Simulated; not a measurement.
Sr$_{2}$Rh: distorted cells

Computed with DFT PBE, scalar-relativistic, plane waves, PAW.

Cutoff 420 eV; k points 10×10×10 on the computed 3-atom cell (Γ-centred); Gaussian smearing, width 0.10 eV; no spin polarisation.

Reference cell:

```
CELL_PARAMETERS angstrom
0.00000 3.65096 3.65096
3.65096 0.00000 3.65096
3.65096 3.65096 0.00000
ATOMIC_POSITIONS crystal
Sr 0.75000 0.75000 0.75000
Sr 0.25000 0.25000 0.25000
Rh 0.00000 0.00000 0.00000
```

Each variant moves atoms of this cell by the vectors given, if any (Å), and then applies a symmetric strain (tensor components, Cartesian axes). The reference cell isn't relaxed at this level. Energies are per atom at zero smearing, counted from the lowest variant. Pressure is positive in compression.

1. strain (xx yy zz yz xz xy, %) -2.22 -2.22 -2.22 0.00 0.00 0.00
2. strain (xx yy zz yz xz xy, %) -0.47 -0.47 -0.47 0.00 0.00 0.00
3. strain (xx yy zz yz xz xy, %) -3.56 -3.56 -3.56 0.00 0.00 0.00
4. strain (xx yy zz yz xz xy, %) 0.40 0.40 0.40 0.00 0.00 0.00

```json
{"variant": "1", "ΔE (meV/atom)": "24.5", "P (GPa)": "3.13", "space group": "Fm-3m"}
{"variant": "2", "ΔE (meV/atom)": "3.2", "P (GPa)": "1.06", "space group": "Fm-3m"}
{"variant": "3", "ΔE (meV/atom)": "55.9", "P (GPa)": "5.05", "space group": "Fm-3m"}
{"variant": "4", "ΔE (meV/atom)": "0.0", "P (GPa)": "0.19", "space group": "Fm-3m"}
```

Timing: 4 timed runs behind this (PBE single point; inputs of 3 atoms) took 8.2 to 10 s of wall time each, on one thread (processor not recorded). Launch command: `dft run input.yaml --threads 1 --pin off --max-ram 1331MiB --backend cpu --events-out ev --progress --plain --runs-dir out`. The program was a development build.
